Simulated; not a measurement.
A scan (energy against volume; even scaling of the relaxed cell, symmetry kept) gave these values. All values below come from PBEsol (plane waves to 420 eV, PAW, scalar-relativistic).

| Quantity | Result |
|---|---|
| Bulk modulus at fixed cell shape B₀ (third-order Birch-Murnaghan fit) | 12.1 GPa |
| Pressure derivative B₀′ (fit) | 7.3 |
| Equilibrium volume of the fit | 29.58 Å³/atom |

Problem. Of these crystals, all scanned alike, which one is it?
A) hypothetical SiGe (wurtzite)
B) Ca(CdSb)₂ (space group P-3m1)
C) MoSi₂ (MoSi2 type, space group I4/mmm)
D) NbBr₄ (space group C2/m)

Solution. D, NbBr₄ (space group C2/m). The others have, for the bulk modulus at fixed cell shape: Ca(CdSb)2 45.1 GPa, MoSi2 220 GPa, SiGe 80.9 GPa

All were relaxed with their symmetry unable to fall. MoSi2 is run without spin polarisation. NbBr4 is run without spin polarisation and with no Hubbard U. SiGe was placed on the wurtzite prototype; in this space group it isn't among the measured cells at hand, so it is a hypothetical phase, unless it forms under other conditions. Spin-orbit coupling is left out. With the shape held, the modulus is that of even scaling; a crystal free to change shape is softer.

(Under strain, the slope of the energy per volume gives the stress and its curvature an elastic modulus.)
